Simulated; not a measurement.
SiRu (P2_13), relaxed with r²SCAN (plane waves, PAW): a = 4.7064 Å, b = 4.7064 Å, c = 4.7064 Å, α = 90.00°, β = 90.00°, γ = 90.00°.

```
Item                  Value
--------------------  -----
gap (eV)               0.29
ΔH_f (eV/atom)        -0.66
B₀ by P(V) fit (GPa)    222
```

Problem. The same phase is relaxed and computed with PBEsol in the same code. What are the cell and these values now?

Solution. a = b = c = 4.690 Å, α = β = γ = 90.00°.

- gap (eV): 0.22
- ΔH_f (eV/atom): -0.71
- B₀ by P(V) fit (GPa): 230

All cells were relaxed under the symmetry of their starts (and spin orders); stability against distortions was not tested throughout. Named crystals with no word on spin ran without spin polarisation. Scalar-relativistic: spin–orbit coupling is off unless named, which matters more the heavier the elements.

Potentials: the earlier of the program's two PAW sets. The files were generated under PBE; for other functionals the program regenerates the frozen cores, and for LDA and PBEsol the local potential too.

The program is a plane-wave DFT code.

Formation energies count from the lowest solids of the elements computed at the same level, not from gases.
